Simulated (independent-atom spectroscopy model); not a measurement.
Model calculation of the refractive index n = 1 − δ + i β from Henke atomic scattering factors, independent atoms; the tables cover 30 eV to 30 keV.

The intended calculation: Ba₂SmBiO₆, density 7.087 g/cm³, photon energy 1486.7 eV.

Problem. This was typed. What does the program do?

```yaml
formula: Ba2SmBiO6
density: -7.087   # g/cm3
photon_energy: 1486.7   # eV
```

Solution. It refuses the input: density must be positive. The density has a minus sign. The sound input gives δ = 4.369e-04 and β = 1.853e-04.
